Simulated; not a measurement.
Na2S:
```xyz
3
Lattice="0.0000 3.1918 3.1918 3.1918 0.0000 3.1918 3.1918 3.1918 0.0000" Properties=species:S:1:pos:R:3 pbc="T T T"
Na     1.5959     1.5959     1.5959
Na     4.7877     4.7877     4.7877
S      0.0000     0.0000     0.0000
```

Cartesian axes are those of the cell as given.

Problem. Give the high-frequency dielectric tensor and the Born effective charge tensors of the independent atoms from DFPT, LDA in a plane-wave PAW code.

Solution. 
ε∞:
```
3.60  0.00  0.00
0.00  3.60  0.00
0.00  0.00  3.60
```
Z* of atom 1 (Na), rows: field, columns: displacement, in e:
```
0.94  0.00  0.00
0.00  0.94  0.00
0.00  0.00  0.94
```
Z* of atom 3 (S), rows: field, columns: displacement, in e:
```
-1.88   0.00   0.00
 0.00  -1.88   0.00
 0.00   0.00  -1.88
```

Space group Fm-3m (anti-fluorite). Symmetry was held in the LDA relaxation.

Potentials: the later of the program's two PAW sets.
